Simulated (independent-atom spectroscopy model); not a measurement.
## Ion backscattering of KP₂Ru₂

Material: KP₂Ru₂, density 4.98 g/cm³ (from a DFT-relaxed cell). Calculated for a thin film: kinematic factor at the mean atomic weight, Rutherford cross section in the laboratory frame with L'Ecuyer screening, area = atoms × cross section. Energy loss, isotope splitting and nuclear resonances are left out, resolution is ideal, and atoms about as light as the ion give no peak.

Input settings:

```yaml
task: "rbs"
elements: ["K", "P", "Ru"]
counts: [1, 2, 2]
density: 4.98   # g/cm^3
ion: "He"
ion_energy: 2.0   # MeV
scattering_angle: 150   # deg
```

Conditions: 2 MeV ⁴He ions, scattering angle 150°.

| energy (keV) | assignment | relative intensity | kinematic factor | cross section (b/sr) |
| --- | --- | --- | --- | --- |
| 1231 | P | 11.4 | 0.6156 | 0.325 |
| 1363 | K | 9.2 | 0.6815 | 0.526 |
| 1725 | Ru | 100.0 | 0.8625 | 2.85 |
